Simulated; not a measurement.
A decomposition energy, worked out: Sn2GeO2

All numbers below come from an electronic-structure code, DFT PBE, scalar-relativistic, plane waves, PAW. Settings: cutoff 420 eV, Γ-centred meshes spaced at most about 0.3 Å⁻¹, and about 0.25 Å⁻¹ or finer for metals (2π included), Gaussian smearing. No spin polarisation.

Energies over the elements count from the elements' standard structures at the same level (O₂ as a molecule), with no fitted energy shifts. The references include grey tin.

These are static total energies at zero pressure. No dispersion correction is applied, so the spacing and binding between layers, chains or molecules are poorly described (Sn2GeO2 P-6m2, SnO P4/nmm).

A trial structure of Sn2GeO2 (reached from: random cell; relaxed: space group P-6m2 (No. 187), a = 3.226 Å, c = 10.540 Å) has a formation energy of -0.654 eV/atom. At its composition the lowest mixture among the elements and 10 reference phases computed alike (others may be missing) consists of these:

```
       phase   source  ΔE_f (eV/atom)
  Ge (solid)  element          -0.003
SnO (P4/nmm)      COD          -1.261
```

The lowest database cell of Ge (-0.003) lies slightly below the reference, hence the non-zero entry.

Question: Write the balanced decomposition and find its energy per atom, per formula unit and per mole of formula units.

Answer: Balancing Sn, Ge and O gives Sn2GeO2 → Ge + 2 SnO. The left side holds 5 atoms, and the products take 1/5 (Ge) and 4/5 (SnO) of them. The mixture therefore lies at 1/5 × (-0.003) + 4/5 × (-1.261) = -1.009 eV/atom. The reaction energy is -1.009 − (-0.654) = -0.355 eV/atom. Times 5 atoms that is -1.775 eV per Sn2GeO2, and times 96.485 it is -171 kJ per mole of Sn2GeO2. Decomposition is downhill, so the trial structure is unstable against this mixture.
